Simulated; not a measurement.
With LDA (plane waves, PAW), NaNbO$_{3}$ in the orthorhombic phase (Pnma; Na on 4c, Nb on 4a, O on 4c, O on 8d) relaxes to a = 5.470 Å, b = 7.681 Å, c = 5.381 Å. Nb has 6 nearest neighbours from 1.97 Å (octahedral). Its formation energy from the elements is -2.63 eV/atom, with no fitted shifts.

It is gapped at this level: 2.20 eV (smallest direct gap 2.23 eV).

The bulk modulus is 1310 kbar. The elastic constants imply a Debye temperature near 642 K. Without the LO–TO term the highest mode at Γ lies at 914 cm⁻¹.

The LDA relaxation kept the symmetry of its start. At this level the phase is dynamically unstable (imaginary phonons). No spin polarisation was allowed. The references are the lowest solids computed at this level, not always the standard phases (solids in place of the gases). Spin–orbit coupling is left out wherever it is not named.

Potentials: the later of the program's two PAW sets.
